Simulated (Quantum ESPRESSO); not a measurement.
```xyz
10
Lattice="0.0000 4.1303 4.1303 4.1303 0.0000 4.1303 4.1303 4.1303 0.0000" Properties=species:S:1:pos:R:3 pbc="T T T"
Ba     6.1954     6.1954     6.1954
Ba     2.0651     2.0651     2.0651
Zn     4.1303     4.1303     4.1303
W      0.0000     0.0000     0.0000
O      4.1303     6.2973     4.1303
O      4.1303     1.9632     4.1303
O      1.9632     4.1303     4.1303
O      6.2973     4.1303     4.1303
O      4.1303     4.1303     6.2973
O      4.1303     4.1303     1.9632
```
Geometry: a computed entry of the Materials Project; it was not checked against measured cells. It is Ba2ZnWO6 in Fm-3m; whether this form has been observed was not checked. Stability against distortions was not tested. Forces on the atoms reach 0.47 eV/Å at this level. The run has no spin polarisation.

A lattice sum over point charges, one formal value an element (Ba +2, Zn +2, W +6, O -2), with no Sternheimer factor, costs far less than a self-consistent run. Taken along the main axis of each site's self-consistent tensor, it gives:

```tsv
site	V along that axis, point charges (a.u.)
O (atoms 5, 6, 7, 8, 9, 10)	0.204
```

Q: How do the values of the PAW reconstruction of the field gradient on a scalar-relativistic PBE ground state (a modified build of Quantum ESPRESSO, JTH datasets) compare?

A: 
```json
[
 {"site": "O", "Vzz, PAW (a.u.)": "0.362", "PAW over point charges": "1.8"}
]
```
  Cores are frozen. Against all-electron runs on small test molecules, this scheme's |Vzz| missed by −2 to +6 % on O.
